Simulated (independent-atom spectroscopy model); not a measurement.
Data sheet for La₆P₁₇Pd₆ from an independent-atom model

Density 5.783 g/cm³ (from a DFT-relaxed cell); formula mass 2000 g/mol; mass fractions La 41.7 %, P 26.4 %, Pd 31.9 %.

**Photon attenuation.** Calculated by the mixture rule from the Elam, Ravel and Sieber tables (narrow beam).

```csv
hν (keV),μ/ρ (cm²/g),half-value layer (mm),photo (%),coherent (%),incoherent (%)
3.05,798.4,0.00150,99.4,0.6,0.0
5,403.8,0.00297,99.0,1.0,0.0
20.4,18.82,0.0637,94.2,5.2,0.5
40,16.12,0.0744,97.0,2.3,0.7
59.54,5.668,0.211,94.3,3.5,2.1
80,2.596,0.462,90.7,4.7,4.6
84.2,2.270,0.528,89.8,4.9,5.3
100,1.454,0.824,86.2,5.6,8.1
356,0.1286,9.32,27.3,6.1,66.6
661.7,0.07671,15.6,9.7,3.1,87.3
```

**Photoelectron survey.** Simulated survey. Each area is atoms × Dirac-Hartree-Slater cross section × dipole angular factor (unpolarised light) × TPP-2M mean free path, with flat transmission and tabulated elemental binding energies, so there are no chemical shifts. The TPP-2M gap parameter is set to 0, which shortens the paths if the solid is an insulator. The tabulated P 2p energy lies about 5 eV above that of elemental phosphorus, near the values of phosphates. Listed are full shells bound by more than 14 eV, with kinetic energy above 150 eV and area above 1 % of the strongest (a doublet is listed only if both partners pass the cuts on binding and kinetic energy, and then whole if its stronger partner passes 1 %); Auger lines and the 2s levels of N, O and F are left out, and shallow levels are bands in real solids.

Conditions: photon energy 1486.7 eV, 60° between source and analyser.

Peaks as binding energy (eV) (assignment, relative intensity): 16.2 (P 3s, 2.2), 16.8 (La 5p3/2, 3.2), 19.3 (La 5p1/2, 1.6), 34.3 (La 5s, 1.6), 50.9 (Pd 4p3/2, 8.5), 55.7 (Pd 4p1/2, 4.4), 87.1 (Pd 4s, 4.1), 102.5 (La 4d5/2, 24.9), 105.3 (La 4d3/2, 17.2), 135.3 (P 2p3/2, 14.1), 136.2 (P 2p1/2, 7.2), 189.3 (P 2s, 21.6), 196.0 (La 4p3/2, 18.2), 205.8 (La 4p1/2, 8.7), 274.7 (La 4s, 7.2), 335.2 (Pd 3d5/2, 52.6), 340.5 (Pd 3d3/2, 36.2), 532.3 (Pd 3p3/2, 38.6), 559.9 (Pd 3p1/2, 18.9), 671.6 (Pd 3s, 13.1), 836.0 (La 3d5/2, 100.0), 853.0 (La 3d3/2, 67.8), 1128.0 (La 3p3/2, 30.2), 1209.0 (La 3p1/2, 11.6).

**X-ray fluorescence.** Simulated primary fluorescence of a thick homogeneous sample (Sherman equation, xraylib cascade cross sections); no secondary enhancement or detector response. Only a fixed set of main lines is modelled (Kα, Kβ; from Sc Lℓ, Lη, Lα, Lβ1-4,6,15, Lγ1-3; from Gd Mα and Mβ, which are rough), and Siegbahn partners within 80 eV are merged at their weighted mean. Lines under 1 keV or 0.3 % are left out.

Conditions: 15 keV photons, incidence 30°, take-off 60° from the surface.

```
energy (keV)  assignment  relative intensity  depth (μm)
       2.010     P Kα1,2                 6.2        0.95
       2.136     P Kβ1,3                0.32         1.1
       2.503       Pd Lℓ                0.40         1.1
       2.838    Pd Lα1,2                14.0         1.5
       2.990      Pd Lβ1                 6.0         1.6
       3.062    Pd Lβ3,4                 3.0         1.7
       3.172   Pd Lβ2,15                 1.5         1.9
       3.329      Pd Lγ1                0.46         1.5
       3.553    Pd Lγ2,3                0.46         1.5
       4.121       La Lℓ                 3.0         2.0
       4.529       La Lη                 1.5         2.5
       4.649    La Lα1,2               100.0         2.7
       5.042      La Lβ1                69.2         3.2
       5.062      La Lβ4                13.8         3.2
       5.143      La Lβ3                21.9         3.3
       5.212      La Lβ6                 1.1         3.4
       5.384   La Lβ2,15                22.5         3.7
       5.792      La Lγ1                11.2         3.1
       6.069    La Lγ2,3                 7.5         2.9
```

The depth is the 1/e sampling depth of each line in this geometry.

**Electron mean free paths.** Calculated: TPP-2M for λ, Dirac partial waves of free atoms for elastic scattering, and the effective attenuation length L = λ(1 − 0.738 ω), ω being the single-scattering albedo. The TPP-2M gap parameter is set to 0, which shortens the paths if the solid is an insulator. Both formulas are extrapolated above 2 keV.

TPP-2M valence count per formula unit: 199; free-electron plasmon energy 21.9 eV.

| energy (eV) | inelastic λ (nm) | elastic (nm) | transport (nm) | albedo | attenuation length (nm) |
| --- | --- | --- | --- | --- | --- |
| 100 | 0.494 | 0.262 | 0.810 | 0.379 | 0.356 |
| 187 | 0.631 | 0.380 | 1.24 | 0.337 | 0.474 |
| 700 | 1.46 | 0.766 | 4.00 | 0.268 | 1.17 |
| 1000 | 1.91 | 0.936 | 6.06 | 0.239 | 1.57 |
| 1400 | 2.47 | 1.14 | 9.24 | 0.211 | 2.08 |
| 2000 | 3.27 | 1.41 | 14.8 | 0.181 | 2.83 |
| 3000 | 4.53 | 1.82 | 25.9 | 0.149 | 4.03 |
| 5000 | 6.89 | 2.54 | 54.3 | 0.113 | 6.32 |
